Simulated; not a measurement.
Crystals of one structure type (wurtzite) and one family of elements, relaxed and computed with an electronic-structure code at the PBE level (PAW).

```
crystal  V (Å³/atom)  B₀ by P(V) fit (GPa)
-------  -----------  --------------------
ZnO            12.33                   129
ZnS            20.18                  69.1
CdS            26.04                     ?
CdSe           29.75                  44.6
```

Problem. Fit a straight line to ln B₀ against ln V and predict the withheld value.

Solution. Least squares on the 3 shown rows: ln B₀ = -1.21 × ln V + (7.891), with a scatter of 1 %. For CdS this gives 51.8. The run itself gave 53.2, slightly higher. With two parameters fitted to three points, the scatter understates the uncertainty of a prediction, so this small miss doesn't show that CdS departs from the trend.

All cells were relaxed under the symmetry of their starts (and spin orders); stability against distortions was not tested throughout. Scalar-relativistic: spin–orbit coupling is off unless named, which matters more the heavier the elements.

Potentials: the later of the program's two PAW sets.
